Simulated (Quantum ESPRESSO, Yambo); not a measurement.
A free-standing WSe2 monolayer (symmetry P-6m2, slab cell 16.3 Å high): one geometry, one set of norm-conserving PBE (stringent potentials; Quantum ESPRESSO, 104 Ry, no spin-orbit coupling) orbitals, self-energies from Yambo (6×6×1 Γ-centred k mesh, bands 20 to 122 and a 6 Ry block in the screening, 122 bands in G with the Bruneval-Gonze terminator, plasmon pole fitted at 27.2 eV, slab-truncated Coulomb interaction, stochastic integration of W near q = 0).

```
level                                                     gap K → (0.167, 0.167) (eV)  direct gap at K (eV)
--------------------------------------------------------  ---------------------------  --------------------
PBE (Quantum ESPRESSO)                                                           1.65                  1.67
exchange only (Hartree-Fock self-energy on PBE orbitals)                         5.99                  6.35
G0W0@PBE, plasmon pole                                                              …                     …
```

**Question.** Complete the blanks.

**Answer.** 
- G0W0@PBE, plasmon pole, gap K → (0.167, 0.167) (eV): 2.31
- G0W0@PBE, plasmon pole, direct gap at K (eV): 2.45

Bare exchange has no screening and gives the widest gap.

Convergence of the G0W0 settings was not tested.

Geometry relaxed with PBE+D3(BJ); primitive cell a = 3.2866 Å, b = 3.2866 Å, c = 16.3000 Å, α = 90.00°, β = 90.00°, γ = 120.00°.
